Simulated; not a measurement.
An input:

Input:
```yaml
crystal:
  lattice:
    - [-2.03, 2.03, 2.03]
    - [2.03, -2.03, 2.03]
    - [2.03, 2.03, -2.03]
  atoms:
    - { symbol: C, position: [0.0, 0.25, 0.5] }
    - { symbol: C, position: [0.25, 0.5, 0.0] }
    - { symbol: C, position: [0.5, 0.0, 0.25] }
    - { symbol: C, position: [0.25, 0.25, 0.25] }
kpoints:
  mp_grid: { grid: [8, 8, 8] }
basis: { xc_grid: 2 }
hamiltonian:
  xc: pbesol
  pseudopotentials: { paw: { folder: ./paw }, kind: paw }
scf:
  occupations: { method: gaussian, width: 0.05 }
relax:
  f_tol: 0.02
  max_steps: 150
  cell: {}
output: { eigenvalues: true }
```

Task: How many symmetry operations and irreducible k-points will the run report?

Result: 24 operations, 29 of 512 k-points.

Task: With a cutoff of 420 eV, how many plane waves at Γ?

Result: 675.

It took around 8 core-seconds (rough) on shared server cores.

Space group I4_132. The start of the workflow was typed in or built on a structure type; neither database checked (COD, Materials Project) lists it. It is not the phase usual at ambient conditions (space group No. 194, 227). The PBEsol relaxation kept the symmetry of its start. At this level the phase is mechanically unstable.

Potentials: the earlier of the program's two PAW sets. The files were generated under PBE; for other functionals the program regenerates the frozen cores, and for LDA and PBEsol the local potential too.

The program is a plane-wave DFT code.
